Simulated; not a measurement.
A starting guess for GaP:

```
CELL_PARAMETERS angstrom
      0.00000     2.44111     2.44111
      2.44111     0.00000     2.44111
      2.44111     2.44111     0.00000
ATOMIC_POSITIONS crystal
  P  0.00000 0.00000 0.00000
  Ga 0.50000 0.50000 0.50000
```

Task: What pressure does r²SCAN in a plane-wave PAW code find here?

Result: 18.9 GPa.

Task: Cell and atoms are relaxed under the start's symmetry. What changes?

Result: The volume grows by 15.1 % and the energy changes by -114 meV/atom; space group Fm-3m. Structure at the end of this first relaxation, on a coarse k-mesh:
```
CELL_PARAMETERS angstrom
      0.00000     2.55844     2.55844
      2.55844     0.00000     2.55844
      2.55844     2.55844     0.00000
ATOMIC_POSITIONS crystal
  P  0.00000 0.00000 0.00000
  Ga 0.50000 0.50000 0.50000
```

A made-up cell: these elements were put on the sites of a structure type; neither database checked (COD, Materials Project) lists it. It is not the phase usual at ambient conditions (space group No. 216). The r²SCAN relaxation kept the symmetry of its start; its stability against distortions is not shown here. Spin–orbit coupling is left out wherever it is not named.

Potentials: the later of the program's two PAW sets.
